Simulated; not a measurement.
NbB, in the lowest among the structures calculated here: Cmcm (No. 63), oS8; a = 3.2766 Å, b = 8.6908 Å, c = 3.1527 Å, α = β = γ = 90.00°; Nb 4c (0.000, 0.145, 0.750); B 4c (0.000, 0.559, 0.250). Computed with PBEsol (plane waves to 420 eV, PAW, scalar-relativistic). Element references, the lowest calculated here: Nb (Im-3m), B (R-3m).

Total energies (eV/atom, σ → 0; comparable only within this code, potentials and settings):

```csv
phase,E (eV/atom)
NbB (Cmcm),-2324.906
Nb (Im-3m),-4495.455
B (R-3m),-152.668
```

Q: What is the formation energy of this Cmcm form of NbB from the elements?

A: E_f = -2324.906 − [1 × (-4495.455) + 1 × (-152.668)] / 2 = -0.84 eV/atom (-1.7 eV per formula unit).

Static energies, no anion corrections, no zero-point energy. Values are rounded to 0.01 eV/atom. The compounds carry no spin polarisation.
